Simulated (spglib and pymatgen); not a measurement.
Space group Cmcm (No. 63); a = 4.4552 Å, b = 14.6294 Å, c = 10.1612 Å, α = 90.00°, β = 90.00°, γ = 90.00°

| atom | site | symmetry | x | y | z |
|---|---|---|---|---|---|
| La | 4c | m2m | 0.5000 | 0.2425 | 0.2500 |
| I | 8f | m.. | 0.0000 | 0.3518 | 0.0663 |
| I | 4c | m2m | 0.0000 | 0.0858 | 0.2500 |

List all atoms of the conventional cell.

16 atoms, in fractional coordinates:

```csv
atom,x,y,z
La,0.0000,0.2575,0.7500
La,0.0000,0.7425,0.2500
La,0.5000,0.2425,0.2500
La,0.5000,0.7575,0.7500
I,0.0000,0.3518,0.0663
I,0.0000,0.3518,0.4337
I,0.0000,0.6482,0.5663
I,0.0000,0.6482,0.9337
I,0.5000,0.1482,0.5663
I,0.5000,0.1482,0.9337
I,0.5000,0.8518,0.0663
I,0.5000,0.8518,0.4337
I,0.0000,0.0858,0.2500
I,0.0000,0.9142,0.7500
I,0.5000,0.4142,0.7500
I,0.5000,0.5858,0.2500
```

Coordinates from mp-27979 of the Materials Project (computed, not measured). By spglib and pymatgen, symprec 0.01 Å.
